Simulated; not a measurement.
Relaxed MoSe2 (2H-MoS2 type, space group P6_3/mmc):

```
MoSe2
1.0
    3.27711     0.00000     0.00000
   -1.63855     2.83806     0.00000
    0.00000     0.00000    12.73180
Mo Se
2 4
Cartesian
  0.00000   1.89204   3.18295
  1.63855   0.94602   9.54885
  0.00000   1.89204   7.87485
  1.63855   0.94602   1.50895
  1.63855   0.94602   4.85695
  0.00000   1.89204  11.22285
```

Level of theory: PBE-D3(BJ) (plane waves to 420 eV, PAW, scalar-relativistic). k mesh 9×9×2 (Γ-centred), Fermi-Dirac smearing 0.05 eV. As the smearing reaches across the gap at some points, energies and forces of such displacements shift with the k mesh and the smearing. MoSe2 is run without spin polarisation. MoSe2 was relaxed with its symmetry unable to fall.

One atom of the cell was then moved (with its periodic images), all else fixed, and the forces (eV/Å) came out as:

| atom | Fx | Fy | Fz |
|---|---|---|---|
| Mo1 | 0.000 | 0.000 | -5.008 |
| Mo2 | 0.000 | 0.000 | 0.054 |
| Se3 | 0.000 | 0.000 | -0.013 |
| Se4 | 0.000 | 0.000 | 1.896 |
| Se5 | 0.000 | 0.000 | 3.069 |
| Se6 | 0.000 | 0.000 | 0.002 |

Question: Which atom was moved, and by which vector (Å)?

Answer: Mo1, by (0.00, 0.00, 0.19), 0.19 Å in all.

(A displaced cell: forces are minus the slopes of the energy, force constants its curvatures, and phonons follow from these.)
